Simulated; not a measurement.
**Map of one atom of the cell for CsPbF3 (cubic perovskite)**

CsPbF$_{3}$ (cubic perovskite)

```
CELL_PARAMETERS angstrom
      4.83343     0.00000     0.00000
      0.00000     4.83343     0.00000
      0.00000     0.00000     4.83343
ATOMIC_POSITIONS crystal
  Cs 0.50000 0.50000 0.50000
  Pb 0.00000 0.00000 0.00000
  F  0.00000 0.50000 0.00000
  F  0.50000 0.00000 0.00000
  F  0.00000 0.00000 0.50000
```

In this cell atom 1 (Cs, nearest neighbour F at 3.418 Å; its periodic images, 4.8 Å or more away, move with it) is moved by u·(1.000, 0.000, 0.000) + v·(0.000, 1.000, 0.000); the rest is frozen.

Calculation: r2SCAN (plane waves to 500 eV, PAW, scalar-relativistic). k mesh 6×6×6 (Γ-centred), Fermi-Dirac smearing 0.05 eV. Energies are smeared free energies. Points where atoms come too close for the PAW data are left out (x in tables, blank in figures). Fu and Fv are the components of the force on the atom. CsPbF3 was relaxed with its symmetry unable to fall. Spin-orbit coupling is left out, though Pb is heavy. The zero of ΔE is the undisplaced structure. Axes are in Å.

ΔE (eV/cell), with u across and v down:

```tsv
v \ u	-1.130	-0.753	-0.377	0.000	0.377	0.753	1.130
-1.130	x	x	1.011	0.666	1.011	x	x
-0.753	x	1.005	0.398	0.238	0.398	1.005	x
-0.377	1.011	0.398	0.121	0.049	0.121	0.398	1.011
0.000	0.666	0.238	0.049	0.000	0.049	0.238	0.666
0.377	1.011	0.398	0.121	0.049	0.121	0.398	1.011
0.753	x	1.005	0.398	0.238	0.398	1.005	x
1.130	x	x	1.011	0.666	1.011	x	x
```

Fu (eV/Å), with u across and v down:

| v \ u | -1.130 | -0.753 | -0.377 | 0.000 | 0.377 | 0.753 | 1.130 |
|---|---|---|---|---|---|---|---|
| -1.130 | x | x | 1.97 | 0.00 | -1.97 | x | x |
| -0.753 | x | 2.46 | 0.91 | 0.00 | -0.91 | -2.46 | x |
| -0.377 | 2.17 | 1.12 | 0.41 | 0.00 | -0.41 | -1.12 | -2.17 |
| 0.000 | 1.52 | 0.78 | 0.28 | 0.00 | -0.28 | -0.78 | -1.52 |
| 0.377 | 2.17 | 1.12 | 0.41 | 0.00 | -0.41 | -1.12 | -2.17 |
| 0.753 | x | 2.46 | 0.91 | 0.00 | -0.91 | -2.46 | x |
| 1.130 | x | x | 1.97 | 0.00 | -1.97 | x | x |

Read from the data:

Lowest place on the grid: u = 0.000 Å, v = 0.000 Å (0 meV/cell)

(A displaced cell: forces are minus the slopes of the energy, force constants its curvatures, and phonons follow from these.)
